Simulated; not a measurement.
## Li5GeP3: 73Ge NMR of the central transition

Cell: a computed structure from the Materials Project (it need not be an observed phase).

```cif
data_Li5GeP3
_symmetry_space_group_name_H-M 'Cc'
_symmetry_Int_Tables_number 9
_cell_length_a 13.0291
_cell_length_b 5.9269
_cell_length_c 8.5475
_cell_angle_alpha 90.000
_cell_angle_beta 108.813
_cell_angle_gamma 90.000
loop_
_atom_site_label
_atom_site_type_symbol
_atom_site_symmetry_multiplicity
_atom_site_Wyckoff_symbol
_atom_site_fract_x
_atom_site_fract_y
_atom_site_fract_z
Li1 Li 4 a 0.3401 0.7599 0.4248
Li2 Li 4 a 0.3286 0.7490 0.9047
Li3 Li 4 a 0.5033 0.2506 0.7469
Li4 Li 4 a 0.5016 0.2573 0.2605
Li6 Li 4 a 0.6693 0.7597 0.0725
Ge Ge 4 a 0.6686 0.7103 0.6222
P13 P 4 a 0.5095 0.4798 0.0068
P14 P 4 a 0.3280 0.0221 0.6565
P16 P 4 a 0.6685 0.0145 0.3104
```

One atom of each set is listed; the run and its k-mesh use a cell of 18 atoms with edges of 7.16, 7.16, 8.55 Å.

Level of theory: DFT, r2SCAN, plane waves and PAW, scalar-relativistic, 500 eV cutoff, Γ-centred 5×5×4 k-points, Fermi–Dirac smearing 0.02 eV.

73Ge has I = 9/2 and Q = -196.0 mb (Pyykkö 2018); at 11.7 T its Larmor frequency is ν₀ = 17.4 MHz. Only the quadrupole interaction is simulated: positions count from each site's isotropic chemical shift, and shift anisotropy, dipolar and J coupling are left out.

(1) Give C_Q, η, the quadrupolar product P_Q = |C_Q|(1 + η²/3)^½, the second-order isotropic shift and the breadth of the pattern (static powder) for each Ge site.

Answers

(1) 

```tsv
site	first shell	C_Q (MHz)	η	P_Q (MHz)	δ_QIS (ppm)	breadth (kHz)
Ge	3 P at 2.29 Å; also 1 P at 3.22 Å	-86.9	0.03	86.9	-34551	3212
```

δ_QIS = −(ν_Q²/30ν₀²)[I(I+1) − 3/4](1 + η²/3) × 10⁶ ppm with ν_Q = 3|C_Q|/[2I(2I−1)]; it falls as 1/B₀² in ppm, and the breadth as 1/B₀ in kHz.

At Ge V_zz stands upright on the plane through its three neighbours (within 2°).

With ν_Q/ν₀ up to 0.21, terms beyond second order are no longer negligible.

The largest force is 0.3 eV/Å, so the atoms aren't at the calculated equilibrium and relaxing them would move these values.

Hardware: 1 thread of Arm Neoverse V2 (aarch64; 8 cores open to the job, memory cap 2.5 GiB, no GPU), a shared host with a load of 0.3 a core. Wall time 2.5 min, CPU time 2.5 min, peak memory 1.4 GiB.
